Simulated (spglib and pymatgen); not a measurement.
Space group P6₃/mmc (No. 194); a = b = 3.533 Å, c = 13.542 Å, α = β = 90.00°, γ = 120.00°

```csv
atom,site,symmetry,x,y,z
Li,2a,-3m.,0.0000,0.0000,0.0000
Nb,2b,-6m2,0.0000,0.0000,0.2500
Se,4f,3m.,0.3333,0.6667,0.1270
```

Problem. Generate every atomic position in the conventional cell.

Solution. 8 atoms, in fractional coordinates:

```
atom       x       y       z
----  ------  ------  ------
Li    0.0000  0.0000  0.0000
Li    0.0000  0.0000  0.5000
Nb    0.0000  0.0000  0.2500
Nb    0.0000  0.0000  0.7500
Se    0.3333  0.6667  0.1270
Se    0.3333  0.6667  0.3730
Se    0.6667  0.3333  0.6270
Se    0.6667  0.3333  0.8730
```

The structure is the DFT-relaxed one (GGA, GGA+U or r2SCAN) of Materials Project entry mp-1025496. (spglib and pymatgen; tolerance 0.01 Å.)
